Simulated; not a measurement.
A decomposition energy, worked out: Y4S

Theory: DFT PBE, scalar-relativistic, plane waves, PAW. Settings: cutoff 420 eV, Γ-centred meshes spaced at most about 0.3 Å⁻¹, and about 0.25 Å⁻¹ or finer for metals (2π included), Gaussian smearing. No spin polarisation.

Energies over the elements count from the elements' standard structures at the same level, with no fitted energy shifts.

All energies are static (0 K, no zero-point motion). The reference form of S is held partly by dispersion forces, which this level lacks.

A trial structure of Y4S (reached from: SnI4 type (P-43m); relaxed: space group P-43m (No. 215), a = 5.523 Å) has a formation energy of -0.361 eV/atom. At its composition the lowest mixture among the elements and 3 reference phases computed alike (others may be missing) consists of these:

```
     phase         source  ΔE_f (eV/atom)
 Y (solid)        element           0.000
YS (Fm-3m)  textbook type          -2.031
```

Q: Write the balanced decomposition and find its energy per atom, per formula unit and per mole of formula units.

A: Balancing Y and S gives Y4S → 3 Y + YS. The left side holds 5 atoms, and the products take 3/5 (Y) and 2/5 (YS) of them. The mixture therefore lies at 3/5 × (0.000) + 2/5 × (-2.031) = -0.812 eV/atom. The reaction energy is -0.812 − (-0.361) = -0.451 eV/atom. Times 5 atoms that is -2.255 eV per Y4S, and times 96.485 it is -218 kJ per mole of Y4S. Decomposition is downhill, so the trial structure is unstable against this mixture.
